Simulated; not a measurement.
# Relaxing a structure of VN

The start is a generated cell, VN built in the tenorite structure type. The cell and all atomic positions are relaxed at zero pressure with PBEsol (plane waves to 420 eV, PAW, scalar-relativistic). The first steps use a coarse 8×8×4 k-mesh.

Starting cell:
```
VN
1.0
    2.60185    -1.90139     0.00000
    2.60185     1.90139     0.00000
   -0.94437     0.00000     5.61926
V N
2 2
Direct
  0.00000   0.50000   0.00000
  0.50000   0.00000   0.50000
  0.58160   0.41840   0.25000
  0.41840   0.58160   0.75000
```
Spin-polarised start, with parallel moments on V.

```json
{
 "initial_pressure": "-36 GPa (negative: the cell is under tension)",
 "outcome": "The space group goes from C2/c (No. 15) to Fm-3m (No. 225); the end is rock salt type, with 2 atoms in the primitive cell",
 "energy_released": "1.26 eV/atom",
 "volume_change": "-39.2 %, from 13.90 to 8.45 Å³/atom",
 "Shortest distances (start → end)": "The closest pairs of elements (up to four, under 3.6 Å), start → end: N–V 2.17 → 2.04 Å; V–V 3.22 → 2.88 Å; N–N 2.92 → 2.88 Å",
 "band_gap_at_the_end": "zero (metallic)",
 "moments_at_the_end": "zero (the starting moments vanished)",
 "optimiser_moves": "21"
}
```

Relaxed structure:

Space group Fm-3m (No. 225); a = 4.0730 Å, b = 4.0730 Å, c = 4.0730 Å, α = 90.00°, β = 90.00°, γ = 90.00°

```tsv
atom	site	symmetry	x	y	z
V	4a	m-3m	0.0000	0.0000	0.0000
N	4b	m-3m	0.5000	0.5000	0.5000
```
(The calculation used a cell of 2 atoms; values per cell refer to that cell.)

Final values are on a 16×16×16 k-mesh of the relaxed cell. No spin polarisation in the result: the starting moments vanished.

The run could not lose the symmetry of its start.
